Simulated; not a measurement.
Here is the system:

AlP:
Space group Pm-3m (No. 221); a = b = c = 3.0906 Å, α = β = γ = 90.00°

| atom | site | symmetry | x | y | z |
|---|---|---|---|---|---|
| Al | 1a | m-3m | 0.0000 | 0.0000 | 0.0000 |
| P | 1b | m-3m | 0.5000 | 0.5000 | 0.5000 |

This is the PBEsol-relaxed structure.

Problem. All from the unnamed program at the PBEsol level (PAW), unless another level is named. Estimate the electronic character.

Solution. metallic (no gap).

Problem. Give the density of states at the Fermi level.

Solution. 0.49 states/eV per atom (mean over ±0.08 eV).

Problem. Predict the formation energy from the elements (no fitted shifts).

Solution. 0.047 eV/atom.

The start of the workflow was typed in or built on a structure type; neither database checked (COD, Materials Project) lists it. It is not the phase usual at ambient conditions (space group No. 216). Symmetry was held in the PBEsol relaxation. At this level the phase is mechanically unstable. The volume moved by 16 % from the start of the relaxation. The references are the lowest solids computed at this level, not always the standard phases.

Potentials: the earlier of the program's two PAW sets. The files were generated under PBE; for other functionals the program regenerates the frozen cores, and for LDA and PBEsol the local potential too.
